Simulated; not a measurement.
A: MgO (rock salt), a = b = c = 4.2141 Å, α = β = γ = 90.00°
B: Si (A15 type, space group Pm-3n, 8 atoms per cell), a = b = c = 4.866 Å, α = β = γ = 90.00°
C: hypothetical TaAs (CsCl type), a = 3.178 Å, b = 3.178 Å, c = 3.178 Å, α = 90.00°, β = 90.00°, γ = 90.00°

Scan: energy against volume (even scaling of the relaxed cell, symmetry kept). All come from one method, each on a k mesh of its own. All were relaxed with their symmetry unable to fall. Si was placed on the A15 (Cr3Si) prototype, with Si on both kinds of site; in this space group it isn't among the measured cells at hand, so whether it has been observed is unchecked; the measured ambient cells at hand have space group No. 227. Spin-orbit coupling is left out. TaAs is run without spin polarisation. TaAs was placed on the CsCl prototype; in this space group it isn't among the measured cells at hand, so it is a hypothetical phase, unless it forms under other conditions. The relaxation of MgO began in P3_121 and ended in this group.

### Question
Rank these by bulk modulus (fitted) (highest first), as PBEsol (plane waves to 420 eV, PAW, scalar-relativistic) gives it.

### Answer
C (195 GPa), A (157 GPa), B (91.7 GPa)

(A scan under strain: stresses follow from slopes of the energy per volume, elastic moduli from its curvatures.)
